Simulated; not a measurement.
CoPtO$_{2}$:
```
CELL_PARAMETERS angstrom
      1.42688     0.82381     5.96748
     -1.42688     0.82381     5.96748
      0.00000    -1.64762     5.96748
ATOMIC_POSITIONS crystal
  Co 0.50000 0.50000 0.50000
  Pt 0.00000 0.00000 0.00000
  O  0.88767 0.88767 0.88767
  O  0.11233 0.11233 0.11233
```

Relaxed with PBE. Special points in fractions of this cell's reciprocal vectors: Γ (0.000, 0.000, 0.000); T (0.500, 0.500, 0.500); H2 (0.821, 0.179, 0.500); H0 (0.500, -0.179, 0.179); L (0.500, 0.000, 0.000); S0 (0.340, -0.340, 0.000); S2 (0.660, 0.000, 0.340); F (0.500, 0.000, 0.500).

**Question.** List the band energies nearest the Fermi level at these points for PBE (plane waves, PAW).

**Answer.** In eV from the Fermi level; about four levels below and three above (degenerate sets whole), none deeper than 8.9 eV; points with the same levels are listed once.

```json
[
 {"k": "Γ", "below": "-1.92 -1.92 -1.61 -1.61 -1.49", "above": "1.78 1.78 2.63"},
 {"k": "T", "below": "-1.83 -1.83 -0.88 -0.78 -0.78", "above": "1.37 1.37 3.88"},
 {"k": "H2", "below": "-2.31 -1.53 -1.32 -0.98", "above": "0.42 1.00 1.52"},
 {"k": "L", "below": "-1.45 -1.25 -1.03 -0.06", "above": "0.95 1.22 1.26"},
 {"k": "S0", "below": "-2.31 -1.53 -1.33 -0.97", "above": "0.40 1.02 1.49"},
 {"k": "F", "below": "-1.81 -1.25 -1.06 -0.06", "above": "0.10 1.67 2.10"}
]
```

Space group R-3m. The cell was relaxed with PBE under the symmetry of its start. No spin polarisation was allowed. No Hubbard U is applied. This is the delafossite PtCoO$_{2}$, a true metal with low-spin, non-magnetic Co$^{3+}$. Scalar-relativistic: spin–orbit coupling is off unless named, which matters more the heavier the elements.

Potentials: the earlier of the program's two PAW sets.
